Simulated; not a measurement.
Y (bcc (W type), Im-3m), a = b = c = 3.973 Å, α = β = γ = 90.00°; the cell used has 1 atom.

Relaxed with PBEsol.

**Question.** Which orbitals make up the states near the Fermi level at the PBEsol level (PAW)?

**Answer.** Within 0.5 eV of the Fermi level: Y 4d 89 %, outside the projected shells 5 %. Projections are on Löwdin-orthogonalised atomic valence shells; empty p or d shells of many metals are not among them.

**Question.** Tabulate the density of states.

**Answer.** States/eV per cell of 1 atom, in 0.25 eV bins, energy from the Fermi level.

```
E (eV)  total  Y 4d  Y 5s  Y 4p
------  -----  ----  ----  ----
-4.95    0.00  0.00  0.00  0.00
-4.70    0.05  0.00  0.04  0.00
-4.45    0.08  0.00  0.08  0.00
-4.20    0.11  0.00  0.10  0.00
-3.95    0.14  0.00  0.13  0.00
-3.70    0.17  0.01  0.15  0.00
-3.45    0.20  0.02  0.17  0.01
-3.20    0.24  0.03  0.20  0.01
-2.95    0.28  0.05  0.22  0.01
-2.70    0.34  0.08  0.24  0.01
-2.45    0.42  0.14  0.27  0.01
-2.20    0.60  0.28  0.30  0.01
-1.95    0.91  0.57  0.31  0.01
-1.70    0.90  0.61  0.26  0.02
-1.45    1.10  0.86  0.21  0.02
-1.20    1.53  1.33  0.16  0.02
-0.95    0.98  0.87  0.07  0.01
-0.70    0.71  0.65  0.03  0.01
-0.45    0.60  0.56  0.01  0.01
-0.20    1.85  1.73  0.02  0.03
0.05     2.68  2.45  0.07  0.04
0.30     2.68  2.32  0.15  0.03
0.55     2.55  2.03  0.24  0.02
0.80     1.53  1.34  0.06  0.01
1.05     1.10  1.06  0.02  0.00
1.30     0.90  0.87  0.01  0.00
1.55     0.61  0.59  0.01  0.00
1.80     0.31  0.29  0.01  0.00
2.05     0.47  0.44  0.01  0.00
2.30     0.87  0.81  0.03  0.00
2.55     1.01  0.94  0.03  0.00
2.80     1.12  1.05  0.03  0.00
3.05     1.27  1.20  0.02  0.00
3.30     1.56  1.49  0.02  0.00
3.55     1.60  1.53  0.02  0.00
3.80     1.69  1.63  0.02  0.00
4.05     2.09  1.91  0.13  0.00
4.30     4.57  4.08  0.35  0.00
4.55     1.71  1.26  0.26  0.00
4.80     0.81  0.52  0.12  0.00
```

The start of the workflow was typed in or built on a structure type; neither database checked (COD, Materials Project) lists it. It is not the phase usual at ambient conditions (space group No. 194). The PBEsol relaxation kept the symmetry of its start. At this level the phase is dynamically unstable (imaginary phonons). No spin polarisation was allowed. Spin–orbit coupling is left out wherever it is not named.

Potentials: the earlier of the program's two PAW sets. The files were generated under PBE; for other functionals the program regenerates the frozen cores, and for LDA and PBEsol the local potential too.
